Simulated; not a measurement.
CaIn$_{2}$:
```yaml
crystal:
  lattice:
    - [4.96334, 0.00000, 0.00000]
    - [-2.48167, 4.29838, 0.00000]
    - [0.00000, 0.00000, 7.80578]
  atoms:
    - { symbol: Ca, position: [0.00000, 0.00000, 0.75000] }
    - { symbol: Ca, position: [0.00000, 0.00000, 0.25000] }
    - { symbol: In, position: [0.33333, 0.66667, 0.95197] }
    - { symbol: In, position: [0.66667, 0.33333, 0.04803] }
    - { symbol: In, position: [0.66667, 0.33333, 0.45197] }
    - { symbol: In, position: [0.33333, 0.66667, 0.54803] }
```

Relaxed with PBE. Special points in fractions of this cell's reciprocal vectors: Γ (0.000, 0.000, 0.000); M (0.500, 0.000, 0.000); K (0.333, 0.333, 0.000); A (0.000, 0.000, 0.500); L (0.500, 0.000, 0.500); H (0.333, 0.333, 0.500).

Task: List the band energies nearest the Fermi level at these points for PBE with spin–orbit coupling (plane waves, PAW).

Result: In eV from the Fermi level; about four levels below and three above (degenerate sets whole), none deeper than 8.9 eV; points with the same levels are listed once.

```json
[
 {"k": "Γ", "below": "-0.92 -0.92 -0.06 -0.06", "above": "0.47 0.47 0.83 0.83"},
 {"k": "M", "below": "-1.17 -1.17 -0.25 -0.25", "above": "1.19 1.19 2.17 2.17"},
 {"k": "K", "below": "-1.74 -1.74 -1.66 -1.66", "above": "1.32 1.32 1.91 1.91"},
 {"k": "A", "below": "-0.28 -0.28 -0.28 -0.28", "above": "0.58 0.58 0.58 0.58"},
 {"k": "L", "below": "-1.11 -1.11 -1.11 -1.11", "above": "0.61 0.61 0.61 0.61"},
 {"k": "H", "below": "-0.73 -0.73 -0.67 -0.67", "above": "0.93 0.93 0.94 0.94"}
]
```

Space group P6_3/mmc. The workflow started from a Materials Project entry (that database holds measured and hypothetical structures alike); the Crystallography Open Database copy checked does not list it. Its standing as an ambient phase is unchecked. The cell was relaxed with PBE under the symmetry of its start; of distortions, only those at the zone centre were tested.

Potentials: the later of the program's two PAW sets.
